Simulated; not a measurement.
Task: MoN (rock salt, Fm-3m) is relaxed with the unnamed program at the LDA level (PAW). What lattice parameters of the conventional cell result?

Result: a = 4.268 Å.

Task: Is it a metal or does it have a gap at this level?

Result: No gap at this level.

The first step of the workflow began from a Materials Project structure, measured or hypothetical; the Crystallography Open Database copy checked does not list it. COD files the formula under space group No. 186. Whether it is the stable phase at ambient conditions was not checked. The LDA relaxation kept the symmetry of its start. At this level the phase is mechanically unstable. No spin polarisation was allowed. With an odd number of electrons in the cell and no spin polarisation, the count alone makes it a metal. Spin–orbit coupling is left out wherever it is not named.

Potentials: the later of the program's two PAW sets.
